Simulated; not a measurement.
A starting guess for Cr3NiC:

```xyz
5
Lattice="3.9198 0.0000 0.0000 0.0000 3.9198 0.0000 0.0000 0.0000 3.9198" Properties=species:S:1:pos:R:3 pbc="T T T"
Cr     1.9599     1.9599     0.0000
Cr     0.0000     1.9599     1.9599
Cr     1.9599     0.0000     1.9599
Ni     0.0000     0.0000     0.0000
C      1.9599     1.9599     1.9599
```

Spin-polarised; directions of the starting spins, atom by atom: ↑ ↑ ↑ ↑ 0.

### Question
What pressure does DFT-PBE with PAW potentials find here?

### Answer
-19.9 GPa.

### Question
Cell and atoms are relaxed under the start's symmetry. What changes?

### Answer
The volume shrinks by 9.6 % and the energy changes by -79 meV/atom; space group Pm-3m. Structure at the end of this first relaxation, on a coarse k-mesh:
```xyz
5
Lattice="3.7899 0.0000 0.0000 0.0000 3.7899 0.0000 0.0000 0.0000 3.7899" Properties=species:S:1:pos:R:3 pbc="T T T"
Cr     1.8950     1.8950     0.0000
Cr     0.0000     1.8950     1.8950
Cr     1.8950     0.0000     1.8950
Ni     0.0000     0.0000     0.0000
C      1.8950     1.8950     1.8950
```

The start of the workflow was typed in or built on a structure type; neither database checked (COD, Materials Project) lists it. Whether it is the stable phase at ambient conditions was not checked. The cell was relaxed with PBE under the symmetry of its start; whether a distortion lowers the energy is not shown. The workflow began spin-polarised and lost its moments.

Potentials: the earlier of the program's two PAW sets.
